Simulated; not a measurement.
An input:

Input:
```yaml
crystal:
  lattice:
    - [3.8373504985, 0.0, 0.0]
    - [0.0, 3.8373504985, 0.0]
    - [0.0, 0.0, 3.8373504985]
  atoms:
    - { symbol: In, position: [0.0, 0.0, 0.0] }
    - { symbol: Ni, position: [0.5, 0.5, 0.0] }
    - { symbol: Ni, position: [0.0, 0.5, 0.5] }
    - { symbol: Ni, position: [0.5, 0.0, 0.5] }
    - { symbol: N, position: [0.5, 0.5, 0.5] }
kpoints:
  mp_grid: { grid: [11, 11, 11] }
hamiltonian:
  xc: r2scan
  pseudopotentials: { kind: paw }
scf:
  occupations: { method: gaussian, width: 0.05 }
relax:
  f_tol: 0.01
  max_steps: 60
  cell: { stress_tol: 0.03 }
output: { eigenvalues: true }
```

Problem. How many symmetry operations and irreducible k-points will the run report?

Solution. 48 operations, 56 of 1331 k-points.

Problem. With a cutoff of 500 eV, how many plane waves at Γ?

Solution. 1365.

It took very roughly 90 core-seconds on shared server cores.

Space group Pm-3m (anti-perovskite). The first step of the workflow began from a Materials Project structure, measured or hypothetical; the Crystallography Open Database copy checked does not list it. Whether it is the stable phase at ambient conditions was not checked. The cell was relaxed with r²SCAN under the symmetry of its start; whether a distortion lowers the energy is not shown. No spin polarisation was allowed.

Potentials: the later of the program's two PAW sets.

The program is a plane-wave DFT code.
